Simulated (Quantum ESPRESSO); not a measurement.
# Where does Ge sit best among Si sites?

These are calculations, not measurements. They come from pw.x of Quantum ESPRESSO 7.5, a plane-wave density functional program, with PseudoDojo standard norm-conserving files (v0.5 for PBE, v0.4.1 for LDA and PBEsol). The cells are made up: elements, strain and atom displacements were drawn at random, and nothing was relaxed. There is no spin polarisation, spin-orbit coupling or dispersion term.

The cell has 8 sites of a zincblende or diamond lattice. Sites 1 to 4 hold X X X X; sites 5 to 8 hold Ge N Ge Si. Cell vectors in Å: (5.567, 0.050, 0.057); (0.050, 5.450, 0.005); (0.057, 0.005, 5.494). Settings: PBE, cutoff 1143 eV, 6 x 6 x 6 k mesh shifted by half a step, Fermi-Dirac smearing of 0.1 eV.

In each run one of the sites marked X holds Ge and the others hold Si; cell and positions stay the same. E is the free energy of the cell.

| site of the guest | first shell | mean distance (Å) | E above the lowest (eV) | P (GPa) | force on the guest (eV/Å) |
| --- | --- | --- | --- | --- | --- |
| 1 | Ge2NSi | 2.401 | 0.078 | -4.02 | 2.469 |
| 2 | Ge2NSi | 2.323 | 0.252 | -3.73 | 3.527 |
| 3 | Ge2NSi | 2.435 | 0.000 | -4.05 | 1.911 |
| 4 | Ge2NSi | 2.402 | 0.065 | -4.00 | 2.478 |

A rerun of one of these cells at 1437 eV and k mesh 8 x 8 x 8 moved values by no more than 0.004 eV in the cell's energy, 0.03 GPa in stress and 0.015 eV/Å in force.

## Reading the table

Site 3 is lowest, by 0.065 eV, over three times the rerun's bound. A straight line of energy against the mean distance has a slope of -2.3 ± 0.1 eV/Å, so the guest costs less on the roomier sites. The positions are random and not relaxed, so the differences hold for this frozen cell and are not site preferences of a real crystal.